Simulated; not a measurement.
Li$_{2}$NiO$_{2}$ in space group P-3m1 (No. 164; Li on 2d, Ni on 1b, O on 2d), DFT-PBE with PAW potentials, all energies at zero smearing, with the estimated change up to a 700 eV cutoff added, with one set of potentials and settings (totals compare only within such a set). Cell of 5 atoms (2 Li, 1 Ni, 2 O): -7385.803 eV.

```csv
element,reference phase,E (eV/atom)
Li,"Fm-3m, 1 atoms in the cell",-204.6902
Ni,"Fm-3m, 1 atoms in the cell, spin-polarised",-5839.7239
O,"C2/m, 4 atoms in the cell, spin-polarised",-565.0000
```

Formation energy per atom, worked out: (-7385.803 − 2×(-204.6902) − 1×(-5839.7239) − 2×(-565.0000))/5 = -1.340 eV/atom (-129 kJ per mol of atoms), at 0 K, without zero-point energy or fitted corrections.

The workflow started from a Materials Project entry (that database holds measured and hypothetical structures alike); the Crystallography Open Database copy checked does not list it. COD files the formula under space group No. 71, so this cell is another polymorph or a model. Whether it is the stable phase at ambient conditions was not checked. The PBE relaxation kept the symmetry of its start; its stability against distortions is not shown here. The final state is ferromagnetic, chosen from 5 collinear starts compared on coarse meshes (ties went to the first, and starts can fall back to one state), not a proven ground state. No Hubbard U is applied. The references are the lowest solids computed at this level, not always the standard phases (solids in place of the gases).

Potentials: the later of the program's two PAW sets.
